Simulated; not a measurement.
With DFT-r²SCAN with PAW potentials, Si in the cubic phase (Ia-3; Si on 16c) relaxes to a = 6.647 Å. Si has 4 nearest neighbours from 2.32 Å (tetrahedral).

Electronic character: no gap, with almost no states at the Fermi level (zero-gap or semimetallic).

The bulk modulus is 91.5 GPa. The relaxed-ion elastic constants in GPa are C11 = 191, C12 = 41.3, C44 = 73.0. The elastic constants imply a Debye temperature near 670 K. The highest mode at Γ lies at 454 cm^-1.

The workflow started from an entry of the Crystallography Open Database (COD), which files this formula under 3 space groups. It is not the phase usual at ambient conditions (space group No. 227). Symmetry was held in the r²SCAN relaxation; of distortions, only those at the zone centre were tested. As this level gives no gap, shear constants depend on the k-mesh and smearing (Fermi–Dirac, 0.1 eV here). As this level gives no gap, phonon frequencies hold no LO–TO term and depend on the k-mesh and smearing (Fermi–Dirac, 0.1 eV here).

Potentials: the earlier of the program's two PAW sets. The files were generated under PBE; for other functionals the program regenerates the frozen cores, and for LDA and PBEsol the local potential too.
